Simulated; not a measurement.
According to r²SCAN (plane waves, PAW), PbS in the NiAs type structure (P6_3/mmc) relaxes to a = 4.124 Å, c = 7.333 Å. Pb has 6 nearest neighbours from 3.00 Å (octahedral); S has 6 nearest neighbours from 3.00 Å (trigonal prismatic). Its formation energy from the elements is -0.60 eV/atom, with no fitted shifts.

It is gapped at this level: 0.25 eV (smallest direct gap 0.25 eV). The valence maximum lies at Γ and the conduction minimum at M (3 equivalent valleys). HSE06 on the same cell gives 0.33 eV. With spin–orbit coupling, r²SCAN closes the gap or nearly so: at most 0.055 eV is left, the value on a coarse 6 × 6 × 3 mesh. Electrons at the band edge weigh 0.14, 0.16, 0.79 mₑ (principal values). The hole mass is 0.039, 0.20, 0.20 mₑ (principal values).

The bulk modulus is 551 kbar. The relaxed-ion elastic constants in GPa are C11 = 77.6, C12 = 38.4, C13 = 42.4, C33 = 115, C44 = 37.3. The elastic constants imply a Debye temperature near 214 K. Bader charges are Pb +1.05, S -1.05 e.

The start of the workflow was typed in or built on a structure type; neither database checked (COD, Materials Project) lists it. It is not the phase usual at ambient conditions (space group No. 225). Symmetry was held in the r²SCAN relaxation; whether a distortion lowers the energy is not shown. The references are the lowest solids computed at this level, not always the standard phases. Scalar-relativistic: spin–orbit coupling is off unless named, which matters more the heavier the elements.

Potentials: the earlier of the program's two PAW sets. The files were generated under PBE; for other functionals the program regenerates the frozen cores, and for LDA and PBEsol the local potential too.
